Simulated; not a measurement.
## ThSb in the rocksalt structure

Level of theory: DFT, LDA, scalar-relativistic, no spin polarisation; plane waves to 420 eV with PAW datasets, Γ-centred 8×8×8 mesh, 0.05 eV Gaussian smearing; PAW files: the program's generated set soft_2.

```
CELL_PARAMETERS angstrom
0.00000 3.12910 3.12910
3.12910 0.00000 3.12910
3.12910 3.12910 0.00000
ATOMIC_POSITIONS crystal
Th 0.50000 0.50000 0.50000
Sb 0.00000 0.00000 0.00000
```

The start was a prototype's sites filled with these elements; the Crystallography Open Database holds the compound in this structure.

**Question.** Which orbitals carry the states at the Fermi level, and how many states are there?

**Answer.** Within 0.1 eV of it: Th 6d 52 %, Th 5f 37 %, Sb 5p 8 % (shares among the projected shells; no valence p shell of Th is among them). The density of states at the Fermi level is about 1.5 states/eV per cell, averaged over 0.3 eV.

Density of states (tetrahedra, averaged over 0.3 eV; states/eV per cell of 2 atoms; energy in eV from the Fermi level; projections on Löwdin-orthogonalised atomic orbitals, summed over sites):

```tsv
E	total	Th 6d	Sb 5p	Th 5f	Th 7s	Th 6p
-5.20	0.00	0.00	0.00	0.00	0.00	0.00
-4.90	0.16	0.04	0.07	0.00	0.03	0.00
-4.60	0.51	0.14	0.24	0.01	0.09	0.01
-4.30	1.10	0.29	0.53	0.02	0.19	0.01
-4.00	1.34	0.35	0.67	0.03	0.22	0.02
-3.70	1.38	0.34	0.71	0.05	0.20	0.03
-3.40	0.93	0.22	0.50	0.04	0.12	0.02
-3.10	0.94	0.32	0.49	0.03	0.06	0.02
-2.80	3.31	1.37	1.73	0.09	0.03	0.05
-2.50	5.23	1.85	2.94	0.16	0.01	0.21
-2.20	2.73	1.05	1.38	0.18	0.00	0.08
-1.90	1.58	0.54	0.79	0.19	0.00	0.04
-1.60	0.72	0.16	0.40	0.14	0.00	0.02
-1.30	0.22	0.06	0.11	0.05	0.00	0.00
-1.00	0.40	0.21	0.10	0.07	0.00	0.00
-0.70	0.67	0.38	0.12	0.14	0.01	0.00
-0.40	0.97	0.56	0.12	0.25	0.01	0.00
-0.10	1.45	0.77	0.12	0.48	0.02	0.00
0.20	1.76	0.84	0.10	0.70	0.03	0.00
0.50	2.17	0.91	0.07	1.04	0.03	0.00
0.80	2.49	0.87	0.05	1.45	0.02	0.00
1.10	6.18	1.06	0.04	4.81	0.03	0.00
```

With 27 valence electrons in the calculation's cell and no magnetic order, the bands, two electrons each, can't all be full or empty: band theory demands a metal. (Only strong correlation, outside this picture, could make a Mott insulator of it.) A formal count (Th⁴⁺, Sb³⁻) leaves 1 electron a formula unit beyond the anions' closed shells. It goes into the bands above the anion p states, which fits the metal found.

Spin–orbit coupling, which matters for such heavy elements, is left out. Spin polarisation wasn't tried.

Time and hardware: the LDA single point behind this (2 atoms in its input) took 3.4 s of wall time on 4 threads (processor not recorded). The program was a development build.
